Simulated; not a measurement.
# PaSn2 (AlB2-type structure)

Computed with an electronic-structure code (plane waves, PAW, 420 eV cutoff): PBEsol, scalar-relativistic, collinear spin, Γ-centred 8×8×8 mesh, 0.05 eV Gaussian smearing; PAW files: the program's generated set soft_2.

```yaml
crystal:
  lattice:
    - [5.24030, 0.00000, 0.00000]
    - [-2.62015, 4.53823, 0.00000]
    - [0.00000, 0.00000, 3.05997]
  atoms:
    - { symbol: Pa, position: [0.00000, 0.00000, 0.00000] }
    - { symbol: Sn, position: [0.33333, 0.66667, 0.50000] }
    - { symbol: Sn, position: [0.66667, 0.33333, 0.50000] }
```

The cell came from substitution into a structure type; no database entry of this phase was matched, which doesn't show that none exists.

Magnetic state: non-magnetic, site spin moments none.

Cell and atoms are those of this level's equilibrium.

Path: Γ–M–K–Γ–A–L–H–A | L–M | H–K, with Γ = (0.000, 0.000, 0.000), M = (0.500, 0.000, 0.000), K = (0.333, 0.333, 0.000), A = (0.000, 0.000, 0.500), L = (0.500, 0.000, 0.500), H = (0.333, 0.333, 0.500) in reciprocal vectors of the calculation's cell.

**Question.** Is it a metal or an insulator, and if it has a gap, where are the band edges on this path?

**Answer.** A metal: bands cross the Fermi level.

Levels between -5 and 2 eV from the Fermi level at the path's named points (both spins alike):
| point | below E_F (eV) | above E_F (eV) |
| --- | --- | --- |
| Γ | -4.37 -4.37 -1.37 | 0.07 0.07 0.75 1.22 1.28 1.28 1.56 1.56 1.75 |
| M | -3.37 -3.29 -0.70 -0.49 | 0.10 0.21 0.23 0.90 1.22 1.29 1.95 |
| K | -1.08 -0.75 -0.75 | 0.26 0.26 0.37 0.65 1.25 1.25 1.96 |
| A | -2.06 -2.06 -1.89 -1.66 -1.66 -1.55 | 0.66 0.66 0.67 0.91 1.69 1.77 1.77 |
| L | -3.66 -3.58 -3.58 -0.27 | 0.21 0.65 0.79 1.00 1.63 1.69 1.86 1.96 |
| H | -3.49 -3.49 -1.99 -0.46 -0.46 | 0.31 0.79 0.97 1.17 1.50 1.50 1.79 1.79 |

With 41 valence electrons in the calculation's cell and no magnetic order, the bands, two electrons each, can't all be full or empty: band theory demands a metal. (Only strong correlation, outside this picture, could make a Mott insulator of it.)

For elements this heavy, spin–orbit coupling would shift levels and gaps; it isn't included here. The run wasn't fully tested for a lower electronic state. The starting moments died out; a magnetic state reached from other starts isn't excluded.

Cost: the run behind this (3 atoms in its input, 3 SCF iterations) needed 6.4 s of wall time on 4 threads (processor not recorded). The program was a development build.
